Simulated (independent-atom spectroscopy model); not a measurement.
k-ratios are calculated against notional pure-element standards by Monte Carlo with 8000 tracks; absorption is included, secondary fluorescence is not, and H to Be give no line.

Problem. At 20 keV and take-off angle 40° a compound of density 8.235 g/cm³ gives the k-ratios Gd Lα 0.870, Ni Kα 0.123. It holds only these elements. What is its simplest formula?

Solution. The composition follows by iterating the matrix correction: Gd₃Ni, with mass fractions Gd 88.9 %, Ni 11.1 %. The matrix corrections, mass fraction over k-ratio, are Gd 1.02, Ni 0.90; the escaping fractions of the generated X-rays are Gd 0.93, Ni 0.90.

Run: 0.57 s of CPU time on 1 thread of Intel(R) Xeon(R) Processor @ 2.60GHz (shared host), peak memory 0.87 GiB. The time includes the standards where they had not yet been cached.
